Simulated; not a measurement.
A: LiNbO3 (LiNbO3 type, space group R3c), a = 5.1375 Å, b = 5.1375 Å, c = 13.8847 Å, α = 90.00°, β = 90.00°, γ = 120.00°
B: InP (wurtzite), a = b = 4.1690 Å, c = 6.8456 Å, α = β = 90.00°, γ = 120.00°
C: NbN (space group P-6m2), a = 2.9529 Å, b = 2.9529 Å, c = 2.8764 Å, α = 90.00°, β = 90.00°, γ = 120.00°
D: Sc (hcp, Mg type), a = b = 3.329 Å, c = 5.192 Å, α = β = 90.00°, γ = 120.00°
E: VBiO$_{4}$ (scheelite type, space group I4_1/a), a = 5.1214 Å, b = 5.1214 Å, c = 11.6213 Å, α = 90.00°, β = 90.00°, γ = 90.00°

Scan: energy against volume (even scaling of the relaxed cell, symmetry kept). All come from one method, each on a k mesh of its own. All were relaxed with their symmetry unable to fall. InP was placed on the wurtzite prototype; in this space group it isn't among the measured cells at hand, but wurtzite InP is known from nanowires; the measured ambient cells at hand have space group No. 216. LiNbO3 is run without spin polarisation. NbN is run without spin polarisation. Sc is run without spin polarisation. Spin-orbit coupling is left out. This is one of several known forms of VBiO4; the measured ambient cells at hand have space group No. 15 or 60. VBiO4 is run without spin polarisation.

### Question
Rank these by bulk modulus at fixed cell shape (fitted) (highest first), as r2SCAN (plane waves to 500 eV, PAW, scalar-relativistic) gives it.

### Answer
C (332 GPa), E (141 GPa), A (116 GPa), B (67.7 GPa), D (55.2 GPa)

(A scan under strain: stresses follow from slopes of the energy per volume, elastic moduli from its curvatures.)
